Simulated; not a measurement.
The relaxed structure here is a generated cell of BAs: the first start was made by a random draw of sites in a space group, and the end was not matched to a known phase here, so it may be hypothetical. Known forms of BAs include space group No. 216.

One stationary structure of BAs. All values below come from PBE (plane waves to 420 eV, PAW, scalar-relativistic).

```
CELL_PARAMETERS angstrom
     -3.39874     3.39874     2.55934
      3.39874    -3.39874     2.55934
      3.39874     3.39874    -2.55934
ATOMIC_POSITIONS crystal
  As 0.97347 0.47347 0.94695
  As 0.52653 0.02653 0.05305
  As 0.52653 0.47347 0.50000
  As 0.97347 0.02653 0.50000
  B  0.75000 0.25000 0.50000
  B  0.67491 0.67491 0.00000
  B  0.32509 0.32509 0.00000
  B  0.00000 0.00000 0.00000
```

Q: Find the space group and the Wyckoff positions (tolerance 0.01 Å).

A: Space group I-4m2 (No. 119); a = 6.7975 Å, b = 6.7975 Å, c = 5.1187 Å, α = 90.00°, β = 90.00°, γ = 90.00°

```json
[
 {"atom": "As", "site": "8h", "symmetry": "..2", "x": "0.2765", "y": "0.2235", "z": "0.2500"},
 {"atom": "B", "site": "2d", "symmetry": "-4m2", "x": "0.5000", "y": "0.0000", "z": "0.2500"},
 {"atom": "B", "site": "4e", "symmetry": "2mm.", "x": "0.0000", "y": "0.0000", "z": "0.3251"},
 {"atom": "B", "site": "2a", "symmetry": "-4m2", "x": "0.0000", "y": "0.0000", "z": "0.0000"}
]
```

Q: Give the shortest distances between elements (the closest pairs, up to four, under 3.6 Å).

A: B–B 1.66 Å; As–B 2.15 Å; As–As 2.61 Å.

```json
{
  "volume_per_atom": "14.78 Å³",
  "band_gap": "zero (metallic)",
  "Density of states at the Fermi level": "about 0.28 states/eV/atom (0.05 eV Fermi–Dirac broadening, 11×11×11 k-mesh)"
}
```

No spin polarisation in the result.

The run could not lose the symmetry of its start: the end is stationary, and may be a saddle point rather than a minimum.
